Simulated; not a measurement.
Data:

CuCl:
```xyz
2
Lattice="0.0000 2.7243 2.7243 2.7243 0.0000 2.7243 2.7243 2.7243 0.0000" Properties=species:S:1:pos:R:3 pbc="T T T"
Cu     1.3621     1.3621     1.3621
Cl     2.7243     2.7243     2.7243
```

This is the HSE06-relaxed structure.

### Question
All from HSE06 (plane waves, PAW), unless another level is named. Predict the band gap.

### Answer
2.33 eV (direct).

### Question
What about the valence-band maximum?

### Answer
at Γ.

Space group F-43m (zinc blende). The HSE06 relaxation kept the symmetry of its start. No spin polarisation was allowed. The hybrid was solved on a coarse mesh, the path and, where they were found, the r²SCAN edge points; its band edges are the extreme levels among these.

Potentials: the earlier of the program's two PAW sets.
